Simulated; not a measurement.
# How far is this CrGe₆Mo₂ from the hull?

Theory: DFT PBE, scalar-relativistic, plane waves, PAW. All cells share a 420 eV cutoff and Γ-centred k meshes spaced at most about 0.3 Å⁻¹ (about 0.25 or finer for metals, 2π included). No spin polarisation.

Formation energies are uncorrected and refer to the elements' standard structures at the same level.

All energies are static (0 K, no zero-point motion).

The competitors are the elements and 8 reference phases of this chemical system (from databases or known types: Cr3Ge, Cr3Mo, Cr5Ge3, CrGe, CrMo, Ge2Mo, Ge3Mo5, GeMo3), relaxed at the same level; other known phases may be missing.

The candidate was reached from: Cr/Mo ordered on a cell of Ge2Mo.

```cif
data_structure
_symmetry_space_group_name_H-M 'Fmmm'
_symmetry_Int_Tables_number 69
_cell_length_a 4.6777
_cell_length_b 8.2243
_cell_length_c 14.0224
_cell_angle_alpha 90.000
_cell_angle_beta 90.000
_cell_angle_gamma 90.000
_cell_volume 539.45
loop_
_atom_site_label
_atom_site_type_symbol
_atom_site_symmetry_multiplicity
_atom_site_Wyckoff_symbol
_atom_site_fract_x
_atom_site_fract_y
_atom_site_fract_z
_atom_site_occupancy
Cr1 Cr 4 a 0.00000 0.00000 0.00000 1
Ge1 Ge 8 h 0.00000 0.66081 0.00000 1
Ge2 Ge 16 m 0.50000 0.66121 0.83529 1
Mo1 Mo 8 i 0.50000 0.00000 0.83358 1
```

Question: Is it stable, and against what?

Answer: Not stable. Its formation energy is -0.061 eV/atom. The lowest competing mixture at this composition is this:

```tsv
phase	space group	source	share of atoms	ΔE_f (eV/atom)
Ge	-	element	0.1852	-0.0032
Cr3Ge	Pm-3n (No. 223)	Materials Project	0.1481	-0.110
Ge2Mo	Pnma (No. 62)	COD	0.6667	-0.162
```

The lowest database cell of Ge (-0.0032) lies slightly below the reference, hence the non-zero entry.

The mixture lies at -0.125 eV/atom, and the candidate lies 64 meV/atom above it. The candidate matches no cell in the subsets of the Crystallography Open Database and the Materials Project at hand. It is metastable at best. Whether it is a true minimum wasn't tested by phonons.
